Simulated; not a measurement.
A short bond in SiOs

```
Si Os
1.0
     2.93779    0.00000    0.00000
     0.00000    2.93779    0.00000
     0.00000    0.00000    2.93779
Si Os
1 1
Direct
  0.50000 0.50000 0.50000
  0.00000 0.00000 0.00000
```

The cell is Materials Project entry mp-10015, used as a structure alone.

Its shortest bond, of 2.544 Å between atom 1 (Si) and the nearest image of atom 2 (Os), is scaled by moving both atoms along it, with the cell held. The force apart is half the difference of the two atoms' forces along the bond; it holds the pull and push of their other neighbours too.

Computed with an electronic-structure code; functional PBE, scalar-relativistic. Settings: a Γ-centred 10×10×10 k mesh, Fermi–Dirac smearing of 0.05 eV, no spin polarisation. Methods: LAPW: all electrons, basis error target 1 meV/atom; PAW: frozen-core files, cutoff 420 eV; crystal datasets: all electrons, by PAW datasets that the program makes for each cell; PAW (partial waves polarizable): frozen-core files, cutoff 420 eV.

Energies are extrapolated to zero smearing and count from the unscaled cell; pressure is positive in compression; gaps take the mesh and a band path. No temperature or zero-point motion is included.

Spin–orbit coupling is left out, which matters for the heavy atoms.

```json
{"bond (Å)": "2.544", "force apart (eV/Å)": "0.00", "P LAPW (GPa)": "6.24", "ΔE LAPW (eV/atom)": "0.000", "P PAW − LAPW (GPa)": "-0.03", "ΔE PAW − LAPW (meV/atom)": "0.0", "force PAW − LAPW (eV/Å)": "0.000"}
{"bond (Å)": "2.392", "force apart (eV/Å)": "?", "P LAPW (GPa)": "8.73", "ΔE LAPW (eV/atom)": "0.035", "P PAW − LAPW (GPa)": "-0.03", "ΔE PAW − LAPW (meV/atom)": "-0.1", "force PAW − LAPW (eV/Å)": "-0.001"}
{"bond (Å)": "2.086", "force apart (eV/Å)": "6.05", "P LAPW (GPa)": "31.9", "ΔE LAPW (eV/atom)": "0.486", "P PAW − LAPW (GPa)": "0.03", "ΔE PAW − LAPW (meV/atom)": "-0.3", "force PAW − LAPW (eV/Å)": "0.003"}
{"bond (Å)": "1.476", "force apart (eV/Å)": "72.32", "P LAPW (GPa)": "240.9", "ΔE LAPW (eV/atom)": "8.996", "P PAW − LAPW (GPa)": "-0.42", "ΔE PAW − LAPW (meV/atom)": "-3.1", "force PAW − LAPW (eV/Å)": "-0.213"}
```

(1) Give the missing entry: row "2.392", column "force apart (eV/Å)".

(2) At the last bond length, how far do crystal datasets and PAW (partial waves polarizable) lie from LAPW in pressure and in the largest force component?

(3) How do the Löwdin populations by LAPW change from the unscaled cell to the last row, on the two atoms of the bond?

## Answers

(1) 0.96.

(2) crystal datasets: 0.00 GPa, 0.001 eV/Å; PAW (partial waves polarizable): -0.46 GPa, 0.130 eV/Å, on a LAPW pressure of 240.9 GPa.

(3) Si1 3p 2.74 → 2.31, Os2 5s 1.95 → 1.87, Os2 5p 5.99 → 5.93, Os2 5d 7.28 → 7.87 electrons an atom. These are projections on the shells that the free atoms fill; 0.24 e a cell lies outside them at the start and 0.27 e at the end.

Time and hardware: 10 timed runs behind this (inputs of 2 atoms) took 1.9 s to 2.1 min of wall time each (median 5.6 s), on one thread of Intel Xeon 6975P-C (Granite Rapids). Launch command: `dft run input.yaml --threads 1 --pin off --max-ram 2048MiB --backend cpu --events-out ev --progress --plain --runs-dir out`. The hosts were shared, so the times are rough. The program was a development build.
